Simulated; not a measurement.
Phonons of a relaxed structure of TiAl₃ by density-functional perturbation theory (low response-accuracy setting, no LO–TO term) at Γ and zone-boundary points with q components 0 or ½ of the primitive reciprocal vectors. These are PBEsol (plane waves to 420 eV, PAW, scalar-relativistic) values and carry that method's errors. Γ-centred k-mesh 10×10×10, Fermi–Dirac smearing 0.05 eV. The values are rounded to 5 cm⁻¹; in metals and narrow-gap cells they move by 10 % and more with mesh and smearing.

```xyz
4
Lattice="3.9486 0.0000 0.0000 0.0000 3.9486 0.0000 0.0000 0.0000 3.9486" Properties=species:S:1:pos:R:3 pbc="T T T"
Al     1.9743     1.9743     0.0000
Al     0.0000     1.9743     1.9743
Al     1.9743     0.0000     1.9743
Ti     0.0000     0.0000     0.0000
```

Space group Pm-3m (No. 221), Cu3Au type.

```json
[
 {"q": "Γ", "wavenumbers (cm⁻¹; i marks imaginary)": "0 (×3), 265 (×3), 280 (×3), 355 (×3)"},
 {"q": "X (½, 0, 0)", "wavenumbers (cm⁻¹; i marks imaginary)": "180 (×2), 185, 200 (×2), 265, 290, 295, 300 (×2), 315 (×2)"},
 {"q": "M (½, ½, 0)", "wavenumbers (cm⁻¹; i marks imaginary)": "175 (×2), 195, 210, 220, 265, 270 (×2), 295, 315 (×2), 355"},
 {"q": "R (½, ½, ½)", "wavenumbers (cm⁻¹; i marks imaginary)": "185 (×2), 205 (×3), 230 (×3), 345, 360 (×3)"}
]
```

No instability shows at these points (nothing beyond 15i cm⁻¹, the threshold used here). Other wavevectors were not sampled, so this does not prove stability.

No spin polarisation in the result.

The first start was generated by placing the elements on the sites of a structure type. Materials Project lists a structure of TiAl3 in the same space group, Pm-3m (No. 221); the sites were not compared with it, nor with measured phases. Known forms of TiAl3 include space group No. 139.
